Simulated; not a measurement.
Theory: DFT PBE, scalar-relativistic, plane waves, PAW. Settings: cutoff 420 eV, Γ-centred meshes spaced at most about 0.3 Å⁻¹ (2π included), Gaussian smearing. Spin is collinear.

Temperature and zero-point effects are left out.

Compare these two cells of SrMnO₂, each relaxed at this level.

A. (parallel moments up to 4.2 μB)

```xyz
4
Lattice="1.7188 0.9924 5.4720 -1.7188 0.9924 5.4720 0.0000 -1.9847 5.4720" Properties=species:S:1:pos:R:3 pbc="T T T"
Sr    0.0000    0.0000    8.2080
Mn    0.0000    0.0000    0.0000
O     0.0000    0.0000    4.2710
O     0.0000    0.0000   12.1450
```

B. (parallel moments up to 4.2 μB)

```xyz
4
Lattice="3.3440 0.0000 0.0000 -1.6720 2.8960 0.0000 0.0000 0.0000 5.8640" Properties=species:S:1:pos:R:3 pbc="T T T"
Sr    0.0000    0.0000    2.9320
Mn    0.0000    0.0000    0.0000
O     1.6720    0.9653    4.5634
O     0.0000    1.9307    1.3006
```

Question: Which would you expect to be lower, and how large is the difference?

Answer: A is lower, by 165 meV/atom. A has Sr and Mn ordered on rock salt sites, space group R-3m (No. 166), 14.0 Å³/atom and a gap of 0.64 eV on its mesh; B has space group P-3m1 (No. 164), 14.2 Å³/atom and a gap of 0.94 eV. In A, Sr has 6 O at 2.51 Å and 6 Mn at 3.38 Å; Mn is surrounded by 6 O at 2.32 Å and 6 Sr at 3.38 Å; O has 3 Mn at 2.32 Å and 3 Sr at 2.51 Å. In B, Sr has 6 O at 2.53 Å and 2 Mn at 2.93 Å; Mn has 6 O at 2.33 Å and 2 Sr at 2.93 Å; O has 3 Mn at 2.33 Å and 3 Sr at 2.53 Å. Both come from invented guesses.

Kohn–Sham gaps at this level usually fall short of measured ones. No Hubbard U is applied to the 3d shell of Mn. The magnetic state reached may not be the lowest. Cells relaxed within their symmetry can be saddle points. Some types were kept out of the candidates beforehand, so the set may lack a known form.
